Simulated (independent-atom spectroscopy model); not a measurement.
Simulated survey. Each area is atoms × Dirac-Hartree-Slater cross section × dipole angular factor (unpolarised light) × TPP-2M mean free path, with flat transmission and tabulated elemental binding energies, so there are no chemical shifts. The TPP-2M gap parameter is set to 0, which shortens the paths if the solid is an insulator. At this photon energy non-dipole terms are ignored and TPP-2M is extrapolated. Listed are full shells bound by more than 14 eV, with kinetic energy above 150 eV and area above 1 % of the strongest (a doublet is listed only if both partners pass the cuts on binding and kinetic energy, and then whole if its stronger partner passes 1 %); Auger lines and the 2s levels of N, O and F are left out, and shallow levels are bands in real solids. Conditions: photon energy 5414.7 eV, 60° between source and analyser; density 3.188 g/cm³.

Q: Every element of the compound shows at least one peak. Which elements are present, and in what ratio?

| binding energy (eV) | relative intensity |
| --- | --- |
| 20.1 | 1.6 |
| 21.6 | 0.90 |
| 38.9 | 1.9 |
| 134.2 | 2.3 |
| 136.0 | 1.6 |
| 149.7 | 1.5 |
| 162.5 | 2.1 |
| 163.6 | 1.1 |
| 230.9 | 10.1 |
| 270.0 | 13.5 |
| 280.3 | 7.4 |
| 358.7 | 12.2 |
| 1839.0 | 18.1 |
| 1940.0 | 72.0 |
| 2007.0 | 38.9 |
| 2216.0 | 47.7 |
| 2472.0 | 100.0 |

In this model the signal per atom, relative to the largest, is 1.00 for the peak at 1940.0, 0.502 for the peak at 1839.0, 0.694 for the peak at 2472.0.

A: Sr₂SiS₄. Assignments: 20.1 Sr 4p3/2, 21.6 Sr 4p1/2, 38.9 Sr 4s, 134.2 Sr 3d5/2, 136.0 Sr 3d3/2, 149.7 Si 2s, 162.5 S 2p3/2, 163.6 S 2p1/2, 230.9 S 2s, 270.0 Sr 3p3/2, 280.3 Sr 3p1/2, 358.7 Sr 3s, 1839.0 Si 1s, 1940.0 Sr 2p3/2, 2007.0 Sr 2p1/2, 2216.0 Sr 2s, 2472.0 S 1s. Intensity over signal per atom gives Sr 72.0/1.00 ≈ 72, Si 18.1/0.502 ≈ 36, S 100.0/0.694 ≈ 140, in the ratio 2 : 1 : 4.
